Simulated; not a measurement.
MoC:
```xyz
6
Lattice="4.1715 0.0000 0.0000 0.0000 4.1715 0.0000 0.0000 0.0000 4.1715" Properties=species:S:1:pos:R:3 pbc="T T T"
Mo     0.0000     2.0857     2.0857
Mo     2.0857     0.0000     2.0857
Mo     2.0857     2.0857     0.0000
C      2.0857     0.0000     0.0000
C      0.0000     2.0857     0.0000
C      0.0000     0.0000     2.0857
```

Relaxed with PBEsol. Special points in fractions of this cell's reciprocal vectors: Γ (0.000, 0.000, 0.000); X (0.000, 0.500, 0.000); M (0.500, 0.500, 0.000); R (0.500, 0.500, 0.500).

List the band energies nearest the Fermi level at these points for DFT-PBEsol with spin–orbit coupling with PAW potentials.

In eV from the Fermi level; about four levels below and three above (degenerate sets whole), none deeper than 8.9 eV; points with the same levels are listed once.

```tsv
k	below	above
Γ	-2.51 -2.51 -2.51 -2.51 -2.48 -2.48	0.13 0.13 0.13 0.13
X	-0.74 -0.74 -0.38 -0.38	0.30 0.30 0.39 0.39
M	-0.86 -0.86 -0.73 -0.73	1.16 1.16 1.32 1.32
R	-0.48 -0.48 -0.48 -0.48	1.18 1.18 2.61 2.61
```

Space group Pm-3m. The start of the workflow was typed in or built on a structure type; neither database checked (COD, Materials Project) lists it. Its standing as an ambient phase is unchecked. The PBEsol relaxation kept the symmetry of its start; phonons show weakly imaginary modes. The run is not spin-polarised. Its formation energy is positive at this level, so the cell may be metastable or incomplete.

Potentials: the earlier of the program's two PAW sets. The files were generated under PBE; for other functionals the program regenerates the frozen cores, and for LDA and PBEsol the local potential too.
